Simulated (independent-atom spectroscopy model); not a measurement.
Ion backscattering of Pr₂Sn₅

Material: Pr₂Sn₅, density 7.474 g/cm³ (from a DFT-relaxed cell). Simulated ion backscattering from a thin film (Rutherford cross sections with L'Ecuyer screening, mean atomic weights, no energy loss or resonances); ideal resolution, and atoms about as light as the ion give no peak.

Input settings:

```yaml
task: "rbs"
elements: ["Pr", "Sn"]
counts: [2, 5]
density: 7.474   # g/cm^3
ion: "H"
ion_energy: 0.1   # MeV
scattering_angle: 150   # deg
```

Conditions: 0.1 MeV ¹H ions, scattering angle 150°.

```
energy (keV)  assignment  relative intensity  kinematic factor  cross section (b/sr)
        96.9          Sn               100.0            0.9688                   338
        97.4          Pr                54.3            0.9737                   459
```

**Question.** How do the shares of the listed intensity compare with the atomic fractions?

**Answer.** Sn: 64.8 % of the intensity, 71.4 % of the atoms; Pr: 35.2 % of the intensity, 28.6 % of the atoms. The Rutherford cross section grows roughly as Z².
